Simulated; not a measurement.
## AcS in the rocksalt structure

Computed with an electronic-structure code (plane waves, PAW, 600 eV cutoff): PBE with spin–orbit coupling, two-component spinors, Γ-centred 10×10×10 mesh, 0.05 eV Gaussian smearing. The datasets are the program's generated set soft_2.

```yaml
crystal:
  lattice:
    - [0.00000, 3.04209, 3.04209]
    - [3.04209, 0.00000, 3.04209]
    - [3.04209, 3.04209, 0.00000]
  atoms:
    - { symbol: Ac, position: [0.50000, 0.50000, 0.50000] }
    - { symbol: S, position: [0.00000, 0.00000, 0.00000] }
```

The start was a prototype's sites filled with these elements, not a measured cell.

The cell is relaxed to zero pressure at this level.

Path: Γ–X–U | K–Γ–L–W–X, with Γ = (0.000, 0.000, 0.000), X = (0.500, 0.000, 0.500), U = (0.625, 0.250, 0.625), K = (0.375, 0.375, 0.750), L = (0.500, 0.500, 0.500), W = (0.500, 0.250, 0.750) in reciprocal vectors of the calculation's cell.

Bands as a text map, energy in eV from the Fermi level (dashes), each leg drawn with the same width:
```
  4.86 |      ** ******************          ** *******       *  *****
  4.57 |      ***********   **** **          ***           ***********
  4.29 |    **  **** ***  **      **        *  *    ******************
  4.00 |    *   **  *** ** ***  *             * *  **   *       ****  
  3.71 |       *  ***  *****        *      * *  ****   **    *** *  **
  3.43 |   *   *     *********   ***      *      ** *********     **  
  3.14 |  **  *     *****   ***    * *   *  * ** ******      **** **  
  2.86 | *    *  ****    *     * *  * * *    *  *                *****
  2.57 |*       **        **  * * *    *   *   * *              *     
  2.29 |  *  ****           ** *    *     * *  *  *                   
  2.00 |    ** *                 *   *    *   *    *           *      
  1.71 | * **                 * * ** **  * * *   ** *         *       
  1.43 |*** * *                  * *  ***    *  *  ***                
  1.14 |   * *                 *  * *     * *  *     **      *        
  0.86 |   **                   *  ***     *  *       ***   *         
  0.57 |  **                     *  **   **  *          ****          
  0.29 |**                    *   *  *****  *                         
  0.00 |**-------------------------*********----------------*---------
 -0.29 |  *                                                  *        
 -0.57 |   *                **                                *       
 -0.86 |    *              *                                   *      
 -1.14 |     *           **                                     *     
 -1.43 |      *        **                                        *    
 -1.71 |       **   ***                                           **  
 -2.00 |         ***                                                **
 -2.29 |                                                              
 -2.57 |                                                              
 -2.86 |                                                              
        Γ         X         UK         Γ         L         W         X
```

By these bands, is it a metal or an insulator, and if it has a gap, where are the band edges on this path?

A metal: bands cross the Fermi level.

The calculation's cell holds 27 valence electrons, an odd number. Without magnetic order each Kramers pair of bands takes two, so one stays part-filled and the crystal must be a metal. A formal count (Ac³⁺, S²⁻) leaves 1 electron a formula unit beyond the anions' closed shells. It goes into the bands above the anion p states, which fits the metal found.

Cost: 68 s on 4 threads of Arm Neoverse V1, with other jobs on the host, peak memory 1.3 GiB.
